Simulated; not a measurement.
Input file for the program:

Input:
```yaml
crystal:
  lattice:
    - [-3.3226539155, 3.3226539155, 3.0071206503]
    - [3.3226539155, -3.3226539155, 3.0071206503]
    - [3.3226539155, 3.3226539155, -3.0071206503]
  atoms:
    - { symbol: Hf, position: [0.0, 0.0, 0.0] }
    - { symbol: Hf, position: [0.75, 0.25, 0.5] }
    - { symbol: Si, position: [0.25, 0.75, 0.5] }
    - { symbol: Si, position: [0.5, 0.5, 0.0] }
    - { symbol: O, position: [0.1347304035, 0.3189253519, 0.8158050516] }
    - { symbol: O, position: [0.0689253519, 0.7531203003, 0.6841949484] }
    - { symbol: O, position: [0.5031203003, 0.3189253519, 0.1841949484] }
    - { symbol: O, position: [0.0689253519, 0.3847304035, 0.3158050516] }
    - { symbol: O, position: [0.6152695965, 0.9310746481, 0.6841949484] }
    - { symbol: O, position: [0.6810746481, 0.8652695965, 0.1841949484] }
    - { symbol: O, position: [0.2468796997, 0.9310746481, 0.3158050516] }
    - { symbol: O, position: [0.6810746481, 0.4968796997, 0.8158050516] }
kpoints:
  mp_grid: { grid: [6, 6, 6] }
  band_path:
    path:
      - [[0.0, 0.0, 0.0], [0.0, 0.0, 0.5], [-0.5, 0.5, 0.5], [0.0, 0.0, 0.0], [0.454772437, 0.454772437, -0.454772437]]  # Γ-X-M-Γ-Z
      - [[-0.454772437, 0.545227563, 0.454772437], [-0.5, 0.5, 0.5]]  # Z_0-M
      - [[0.0, 0.0, 0.5], [0.25, 0.25, 0.25], [0.0, 0.5, 0.0], [0.0, 0.0, 0.0]]  # X-P-N-Γ
      - [VBM, CBM]
    npoints: 14
basis: { xc_grid: 2 }
hamiltonian:
  xc: pbe
  pseudopotentials: { kind: paw }
scf:
  n_extra_bands: 24
  convergence: { dr2_threshold: 0.0000000001 }
  occupations: { method: fixed }
checkpoint: { write: static.run }
output:
  forces: true
  stress: true
  eigenvalues: true
  cutoff_correction: 700 eV
  dos:
    e_range: [-15.0, 12.0]
    de: 0.05
    nscf_kmesh: { grid: [10, 10, 10] }
    projected: { site_lists: { cell: [Hf, O, Si] } }
```

Output (shortened):

```
Pseudopotential: Hf, paw, valence charge 26
Pseudopotential: Si, paw, valence charge 4
Pseudopotential: O, paw, valence charge 6
Functional definition: PBE
Crystal: 12 atoms, lattice volume = 132.795 Å³
Basis set: ecut = 420 eV, 2547 PW (Γ), exchange–correlation on 80×80×80 points (8 copies of the dense FFT grid, shifted against one another)
Bands: 78, of which v1, the nominal top of the filled ones, is band 54 counted from 1 (53 counted from 0)
Symmetry: 16 space group operations
Space group: I41/amd (ITA 141), of the structure as read, at distance tolerance 5.1e-5 Å
k-points: 30 of 216
SCF iter   1: F=—  HF=-37271.743172 eV  |F-HF|=—  |Δ(HF+E_count)|=         —  Δρ=1.97e-3  dr2=3.13e-3  ethr=1.77e-3  ⟨swp⟩=5.0  Hψ=8183  notcnv=0  defer=650
preconditioner: auto → Resta (q_TF=auto, 2.636 Å⁻¹)
SCF iter   2: F=—  HF=-37271.746857 eV  |F-HF|=—  |Δ(HF+E_count)|=   3.69e-3  Δρ=1.07e-3  dr2=6.83e-4  ethr=2.90e-6  ⟨swp⟩=2.0  Hψ=4279  notcnv=0  defer=660
SCF iter   3: F=—  HF=-37271.747679 eV  |F-HF|=—  |Δ(HF+E_count)|=   8.22e-4  Δρ=2.82e-4  dr2=1.09e-4  ethr=6.32e-7  ⟨swp⟩=2.0  Hψ=3361  notcnv=0  defer=660
SCF iter   4: F=—  HF=-37271.747737 eV  |F-HF|=—  |Δ(HF+E_count)|=   5.80e-5  Δρ=1.07e-4  dr2=1.67e-5  ethr=1.01e-7  ⟨swp⟩=2.0  Hψ=3389  notcnv=0  defer=506
SCF iter   5: F=—  HF=-37271.747758 eV  |F-HF|=—  |Δ(HF+E_count)|=   2.03e-5  Δρ=5.29e-5  dr2=5.15e-6  ethr=1.55e-8  ⟨swp⟩=2.1  Hψ=3010  notcnv=0  defer=482
SCF iter   6: F=—  HF=-37271.747755 eV  |F-HF|=—  |Δ(HF+E_count)|=   2.93e-6  Δρ=1.80e-5  dr2=4.02e-7  ethr=4.76e-9  ⟨swp⟩=2.0  Hψ=2998  notcnv=0  defer=482
SCF iter   7: F=—  HF=-37271.747755 eV  |F-HF|=—  |Δ(HF+E_count)|=   2.69e-7  Δρ=8.52e-6  dr2=9.16e-8  ethr=3.72e-10  ⟨swp⟩=2.0  Hψ=3238  notcnv=0  defer=482
SCF iter   8: F=—  HF=-37271.747755 eV  |F-HF|=—  |Δ(HF+E_count)|=  6.48e-10  Δρ=1.99e-6  dr2=5.71e-9  ethr=8.48e-11  ⟨swp⟩=2.0  Hψ=2578  notcnv=0  defer=482
SCF iter   9: F=-37271.747755 eV  HF=-37271.747755 eV  |F-HF|=5.82e-11  |Δ(HF+E_count)|=   2.94e-9  Δρ=2.84e-7  dr2=9.01e-11  ethr=1.00e-12  ⟨swp⟩=11.4  Hψ=15201  notcnv=0
SCF 1 converged in 9 iterations: F = -37271.747755 eV  dr2 = 9.01e-11
NSCF: frozen V_eff on 30 k-points
NSCF: frozen V_eff on 30 k-points
NSCF: frozen V_eff on 30 k-points
NSCF: frozen V_eff on 30 k-points
NSCF: frozen V_eff on 22 k-points
NSCF: frozen V_eff on 7 k-points
NSCF: frozen V_eff on 23 k-points
NSCF: frozen V_eff on 12 k-points
NSCF: frozen V_eff on 20 k-points
NSCF: frozen V_eff on 1 k-points
NSCF: frozen V_eff on 13 k-points
NSCF: frozen V_eff on 130 k-points
NSCF: frozen V_eff on 102 k-points
SCF converged after 9 iterations
Free energy (F): -37271.747755 eV
Harris-Foulkes:  -37271.747755 eV  (|F-HF|=5.82e-11)
Internal energy: -37271.747755 eV  (E = F + TS)
E sigma→0 (E₀):  -37271.747755 eV
Estimated correction to a cutoff of 700 eV: -0.053104 eV
Fermi energy:    9.627261 eV
--- Per-component energies (eV) ---
  E_band       = -257.697703
  E_kinetic    = 2341.745297
  E_local      = -16119.945458  (includes V_loc(G=0)·N_el)
  E_nonlocal   = -2054.262733
  E_hartree    = 7198.740087
  E_xc         = -1303.169482
  E_vxc        = -1382.681751  (∫ρ·V_xc dr)
  E_paw        = -16146.192722  (= ΣΔE_a)
  E_vpaw       = 2559.947182  (= ΣTr[D̂ρ^β])
  E_aug_tail   = 0.019996  (compensation charges beyond the density's cutoff)
  E_ewald      = -11188.682739
  E_smearing   =  0.000000  (= −TS)
  E_closure    = 0.000000  (closes the sum)
  Σ components = -37271.747755   (vs F -37271.747755, Δ=0.00e0)
  [band-id]    e_kinetic+e_local+e_nonlocal+2·e_hartree+e_vxc+e_vpaw+e_augmentation_tail = -257.697293   (vs E_band -257.697703, Δ=4.10e-4)
--- Forces (eV/Å), atoms counted from 1 ---
  atom   1  Hf     0.00000000     0.00000000     0.00000000
  atom   2  Hf     0.00000000     0.00000000     0.00000000
  atom   3  Si     0.00000000     0.00000000     0.00000000
  atom   4  Si     0.00000000     0.00000000     0.00000000
  atom   5  O      0.00000000    -0.00000708    -0.00004985
  atom   6  O      0.00000708     0.00000000    -0.00004985
  atom   7  O      0.00000000     0.00000708    -0.00004985
  atom   8  O     -0.00000708     0.00000000    -0.00004985
  atom   9  O      0.00000000     0.00000708     0.00004985
  atom  10  O      0.00000708     0.00000000     0.00004985
  atom  11  O      0.00000000    -0.00000708     0.00004985
  atom  12  O     -0.00000708     0.00000000     0.00004985
  max |Σ_I F_I| component: 6.51e-18 eV/Å
--- Stress (GPa, compression-positive) ---
        0.011629       0.000000       0.000000
        0.000000       0.011629       0.000000
        0.000000       0.000000      -0.000396
  P = ⅓ Tr σ = 0.0076 GPa (0.076 kbar)
--- Band table (eV; the first three rows and the last of 30) ---
  k-point 0: bands = ["-50.8910", "-50.8838", "-19.6674", "-19.6674", "-19.5996", "-19.5899", "-19.5075", "-19.5075", "-9.3984", "-8.4047", "-7.6265", "-7.5143", "-7.0501", "-7.0501", "-7.0185", "-7.0185", "-0.7910", "-0.7880", "-0.7841", "-0.7841", …
  k-point 1: bands = ["-50.8906", "-50.8843", "-19.6725", "-19.6574", "-19.6046", "-19.5831", "-19.5191", "-19.5042", "-9.3067", "-8.4217", "-7.5911", "-7.4928", "-7.1021", "-7.1011", "-7.0823", "-7.0554", "-0.7932", "-0.7869", "-0.7867", "-0.7814", …
  k-point 2: bands = ["-50.8892", "-50.8856", "-19.6735", "-19.6340", "-19.6298", "-19.5510", "-19.5500", "-19.5058", "-9.0602", "-8.5145", "-7.4980", "-7.4369", "-7.2552", "-7.2190", "-7.1615", "-7.1496", "-0.7942", "-0.7920", "-0.7841", "-0.7838", …
  k-point 29: bands = ["-50.8874", "-50.8874", "-19.6792", "-19.6792", "-19.5958", "-19.5958", "-19.4973", "-19.4973", "-8.8476", "-8.8476", "-7.6623", "-7.6623", "-7.1218", "-7.1218", "-6.9614", "-6.9614", "-0.7878", "-0.7878", "-0.7846", "-0.7846", …
```

Cost: about 4 core-minutes (a rough figure) on shared cores.

Space group I4_1/amd. The PBE relaxation kept the symmetry of its start. No spin polarisation was allowed. Scalar-relativistic: spin–orbit coupling is off unless named, which matters more the heavier the elements.

Potentials: the later of the program's two PAW sets.

The program is a plane-wave DFT code.
